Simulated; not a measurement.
This cell of SnS (space group Pnma) is off equilibrium:

```yaml
crystal:
  lattice:
    - [10.98179, 0.00000, 0.00000]
    - [0.00000, 3.95429, 0.00000]
    - [0.00000, 0.00000, 4.18376]
  atoms:
    - { symbol: Sn, position: [0.14101, 0.75000, 0.91961] }
    - { symbol: Sn, position: [0.85899, 0.25000, 0.08039] }
    - { symbol: Sn, position: [0.40524, 0.25000, 0.36323] }
    - { symbol: Sn, position: [0.59476, 0.75000, 0.63677] }
    - { symbol: S, position: [0.83343, 0.75000, 0.51691] }
    - { symbol: S, position: [0.16657, 0.25000, 0.48309] }
    - { symbol: S, position: [0.62571, 0.25000, 0.03431] }
    - { symbol: S, position: [0.37429, 0.75000, 0.96569] }
```

The numbers are results of LDA (plane waves to 420 eV, PAW, scalar-relativistic), not measurements. k mesh 3×8×8 (Γ-centred), Fermi-Dirac smearing 0.05 eV. Stress and pressure are positive under compression. SnS was relaxed with its symmetry unable to fall.

Task: What forces act on the atoms (eV/Å, Cartesian)?

Result: 
```tsv
atom	Fx	Fy	Fz
Sn1	-0.442	0.000	-0.239
Sn2	0.442	0.000	0.239
Sn3	-0.769	0.000	0.300
Sn4	0.769	0.000	-0.300
S5	0.100	0.000	-0.017
S6	-0.100	0.000	0.017
S7	0.453	0.000	-0.190
S8	-0.453	0.000	0.190
```

Task: What is the stress tensor (GPa)?

Result: 
```
   3.29     0.00     0.29
   0.00     0.95     0.00
   0.29     0.00     1.06
```
The pressure, a third of the trace, is 1.77 GPa.

(A displaced cell: forces are minus the slopes of the energy, force constants its curvatures, and phonons follow from these.)
